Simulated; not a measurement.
Data:

Al2ZnO4:
Space group Fd-3m, origin choice 1 (No. 227); a = b = c = 8.006 Å, α = β = γ = 90.00°

```csv
atom,site,symmetry,x,y,z
Zn,8b,-43m,0.5000,0.5000,0.5000
Al,16c,.-3m,0.1250,0.1250,0.1250
O,32e,.3m,0.3613,0.3613,0.3613
```
(The calculation used a cell of 14 atoms; values per cell refer to that cell.)

This is the LDA-relaxed structure.

### Question
All from LDA (plane waves, PAW), unless another level is named. Estimate the formation energy from the elements (no fitted shifts).

### Answer
-2.82 eV/atom.

### Question
Give the hole effective mass.

### Answer
0.56, 1.7, 13 mₑ (principal values).

### Question
And the band gap?

### Answer
4.26 eV (smallest direct gap 4.26 eV).

### Question
Give the weight of the conduction-edge state by species (Voronoi cells).

### Answer
O 56 %, Zn 29 %, Al 15 %.

### Question
Next, the valence-band maximum?

### Answer
on the K–Γ line, 83 % of the way from K.

Symmetry was held in the LDA relaxation; phonons on a q-mesh show no instability. The references are the lowest solids computed at this level, not always the standard phases (solids in place of the gases).

Potentials: the later of the program's two PAW sets.
